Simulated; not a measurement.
A starting guess for HgS:

```yaml
crystal:
  lattice:
    - [0.00000, 2.92585, 2.92585]
    - [2.92585, 0.00000, 2.92585]
    - [2.92585, 2.92585, 0.00000]
  atoms:
    - { symbol: Hg, position: [0.00000, 0.00000, 0.00000] }
    - { symbol: S, position: [0.75000, 0.75000, 0.75000] }
```

Task: What pressure does PBE (plane waves, PAW) find here?

Result: 4.3 GPa.

Task: Cell and atoms are relaxed under the start's symmetry. What changes?

Result: The volume grows by 7.4 % and the energy changes by -23 meV/atom; space group F-43m. Structure at the end of this first relaxation, on a coarse k-mesh:
```yaml
crystal:
  lattice:
    - [0.00000, 2.99600, 2.99600]
    - [2.99600, 0.00000, 2.99600]
    - [2.99600, 2.99600, 0.00000]
  atoms:
    - { symbol: Hg, position: [0.00000, 0.00000, 0.00000] }
    - { symbol: S, position: [0.75000, 0.75000, 0.75000] }
```

The cell was relaxed with PBE under the symmetry of its start. Scalar-relativistic: spin–orbit coupling is off unless named, which matters more the heavier the elements.

Potentials: the later of the program's two PAW sets.
